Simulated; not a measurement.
Si$_{2}$Mo in space group Fddd (No. 70; Si on 16f, Mo on 8a) at seven volumes, PBEsol (plane waves, PAW), shape and atoms relaxed at each. One row is withheld.

```
V (Å³/atom)  P (GPa)
-----------  -------
12.039         25.25
12.436         15.40
12.833          7.05
13.229          0.00
13.626             ?
14.023        -10.77
14.420        -14.48
```

### Question
Fit the shown pressures and predict the withheld one.

### Answer
P = (3/2)B₀(x^(7/2) − x^(5/2))[1 + (3/4)(B′ − 4)(x − 1)] with x = (V₀/V)^(2/3). Least squares on the six rows gives V₀ = 13.232 Å³/atom, B₀ = 211 GPa, B′ = 5.04. At V = 13.626, x = 0.9806 and P = -5.75 GPa. The run itself gave -5.92 GPa.

The start of the workflow was typed in or built on a structure type; neither database checked (COD, Materials Project) lists it. It is not the phase usual at ambient conditions (space group No. 139). The cell was relaxed with PBEsol under the symmetry of its start; whether a distortion lowers the energy is not shown. The run is not spin-polarised.

Potentials: the earlier of the program's two PAW sets. The files were generated under PBE; for other functionals the program regenerates the frozen cores, and for LDA and PBEsol the local potential too.
